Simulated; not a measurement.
GePd (CsCl type), relaxed with r²SCAN (plane waves, PAW): a = b = c = 3.142 Å, α = β = γ = 90.00°.

| Property | Result |
|---|---|
| ΔH_f (eV/atom) | -0.15 |
| B₀ by P(V) fit (GPa) | 131 |
| K_Hill (GPa) | 135 |
| G_Hill (GPa) | 17.2 |
| Θ_D (K) | 182 |

**Question.** The same phase is relaxed and computed with PBEsol in the same code. What are the cell and these values now?

**Answer.** a = b = c = 3.118 Å, α = β = γ = 90.00°.

- ΔH_f (eV/atom): -0.30
- B₀ by P(V) fit (GPa): 142
- K_Hill (GPa): 146
- G_Hill (GPa): 23.7
- Θ_D (K): 212

Constructed cells (a structure type filled with these elements, in neither database checked): GePd, CsCl type. All cells were relaxed under the symmetry of their starts (and spin orders); stability against distortions was not tested throughout. Named crystals with no word on spin ran without spin polarisation. Scalar-relativistic: spin–orbit coupling is off unless named, which matters more the heavier the elements.

Potentials: the earlier of the program's two PAW sets. The files were generated under PBE; for other functionals the program regenerates the frozen cores, and for LDA and PBEsol the local potential too.

The program is a plane-wave DFT code.

Formation energies count from the lowest solids of the elements computed at the same level, not from gases.
